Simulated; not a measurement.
TaN in space group Pm-3m (No. 221; Ta on 3c, N on 3d) at seven volumes, plane-wave PAW PBEsol, scaled uniformly. One row is withheld.

```json
[
 {"V (Å³/atom)": "11.343", "P (GPa)": "33.61"},
 {"V (Å³/atom)": "11.717", "P (GPa)": "20.54"},
 {"V (Å³/atom)": "12.091", "P (GPa)": "9.47"},
 {"V (Å³/atom)": "12.465", "P (GPa)": "0.00"},
 {"V (Å³/atom)": "12.839", "P (GPa)": "-8.16"},
 {"V (Å³/atom)": "13.213", "P (GPa)": "?"},
 {"V (Å³/atom)": "13.587", "P (GPa)": "-21.19"}
]
```

### Question
Fit the shown pressures and predict the withheld one.

### Answer
P = (3/2)B₀(x^(7/2) − x^(5/2))[1 + (3/4)(B′ − 4)(x − 1)] with x = (V₀/V)^(2/3). Least squares on the six rows gives V₀ = 12.464 Å³/atom, B₀ = 293 GPa, B′ = 4.13. At V = 13.213, x = 0.9618 and P = -15.16 GPa. The run itself gave -15.18 GPa.

The start of the workflow was typed in or built on a structure type; neither database checked (COD, Materials Project) lists it. It is not the phase stable at ambient conditions (hexagonal ε-TaN). The cell was relaxed with PBEsol under the symmetry of its start; of distortions, only those at the zone centre were tested. The run is not spin-polarised. Spin–orbit coupling is left out wherever it is not named.

Potentials: the later of the program's two PAW sets.
